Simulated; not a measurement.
# SnO: Quadrupolar parameters

The cell is a measured structure from the Crystallography Open Database (COD), its atoms then relaxed with PBE in this cell.

```
CELL_PARAMETERS angstrom
3.79860 0.00000 0.00000
0.00000 3.79860 0.00000
0.00000 0.00000 4.84080
ATOMIC_POSITIONS crystal
Sn 0.50000 0.00000 0.24204
Sn 0.00000 0.50000 0.75796
O 0.00000 0.00000 0.00000
O 0.50000 0.50000 0.00000
```

Atoms are numbered from 1 in the order listed; like atoms form one site, named after its first atom.

The numbers come from a DFT calculation (PBE, plane waves and PAW (field gradients read without the response of the frozen cores, which leaves them typically 4 to 6 % off), scalar-relativistic, 420 eV cutoff, Γ-centred 5×5×4 k-points, Fermi–Dirac smearing 0.02 eV).

Conventions: |V_zz| ≥ |V_yy| ≥ |V_xx|, η = (V_xx − V_yy)/V_zz, C_Q = eQV_zz/h. ν_Q = 3|C_Q|/[2I(2I − 1)].

O-17: I = 5/2, Q = -25.58 mb. Quadrupole moments are those of Pyykkö's year-2017 table.

| site | atoms (order as listed) | first shell | C_Q (MHz) | η | ν_Q (MHz) |
| --- | --- | --- | --- | --- | --- |
| O | 3, 4 | 4 Sn at 2.23 Å | -0.385 | 0.00 | 0.058 |

An axis of threefold or higher order runs through O, so V_zz lies along it and η is zero.

Sn has no stable isotope with a ground-state quadrupole moment in the table, so these sites are left out.

Without spin–orbit coupling (the program notes it for Sn) the gradients can shift by some per cent, and by up to a factor of two, as the program warns. With a gap of 0.3 eV on this mesh, small gradients can still move by 0.1 × 10²¹ V/m² or more as the k-mesh gets denser.

The relaxation (4 steps) took 2 s of wall time (1.9 s of CPU time) and 0.41 GiB at its peak, on 1 thread of AMD EPYC 9R45 (Zen 5) (x86_64; 16 cores open to the job, memory cap 3.0 GiB, no GPU), a shared host with a load of 0.2 a core.
